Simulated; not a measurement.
AlN:
```yaml
crystal:
  lattice:
    - [3.12080, 0.00000, 0.00000]
    - [-1.56040, 2.70269, 0.00000]
    - [0.00000, 0.00000, 10.11172]
  atoms:
    - { symbol: Al, position: [0.00000, 0.00000, 0.00141] }
    - { symbol: Al, position: [0.00000, 0.00000, 0.50141] }
    - { symbol: Al, position: [0.66667, 0.33333, 0.75033] }
    - { symbol: Al, position: [0.33333, 0.66667, 0.25033] }
    - { symbol: N, position: [0.00000, 0.00000, 0.81194] }
    - { symbol: N, position: [0.00000, 0.00000, 0.31194] }
    - { symbol: N, position: [0.66667, 0.33333, 0.56195] }
    - { symbol: N, position: [0.33333, 0.66667, 0.06195] }
```

Relaxed with PBE.

**Question.** Give charges and volumes of the independent atoms from Bader basins, plane-wave PAW PBE.

**Answer.** 

```json
[
 {"atom": "Al1", "Bader charge (e)": "+2.43", "Bader volume (Å³)": "4.0"},
 {"atom": "Al3", "Bader charge (e)": "+2.42", "Bader volume (Å³)": "4.1"},
 {"atom": "N5", "Bader charge (e)": "-2.43", "Bader volume (Å³)": "17.3"},
 {"atom": "N7", "Bader charge (e)": "-2.43", "Bader volume (Å³)": "17.2"}
]
```

Space group P6_3mc. The cell is a constructed one: a structure type filled with these elements. Its sites differ from those of the usual phase in this space group: another stacking or structure type. Symmetry was held in the PBE relaxation; phonons on a q-mesh show no instability.

Potentials: the later of the program's two PAW sets.
